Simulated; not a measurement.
**Question.** Each is relaxed and computed with an electronic-structure code at the PBEsol level (PAW). Which is the only metal?
(A) SiGeC2, P-4m2 (Si on 1a, C on 2g, Ge on 1c)
(B) SnGe, P-6m2 (Sn on 1a, Ge on 1f)
(C) SiGe, R-3m (Si on 6c, Ge on 6c)
(D) SnC, wurtzite

**Answer.** B, SnGe, P-6m2 (Sn on 1a, Ge on 1f). SnGe: metal; SiGe: gap 0.33 eV (indirect); SnC: gap 0.96 eV (direct); SiGeC2: gap 1.38 eV (indirect). Constructed cells (a structure type filled with these elements, in neither database checked): SnGe, P-6m2 (Sn on 1a, Ge on 1f). Typed or built starts, not in the databases checked: SiGe, R-3m (Si on 6c, Ge on 6c); SnC, wurtzite; SiGeC2, P-4m2 (Si on 1a, C on 2g, Ge on 1c). All cells were relaxed under the symmetry of their starts (and spin orders); stability against distortions was not tested throughout. Scalar-relativistic: spin–orbit coupling is off unless named, which matters more the heavier the elements.

Potentials: the earlier of the program's two PAW sets. The files were generated under PBE; for other functionals the program regenerates the frozen cores, and for LDA and PBEsol the local potential too.
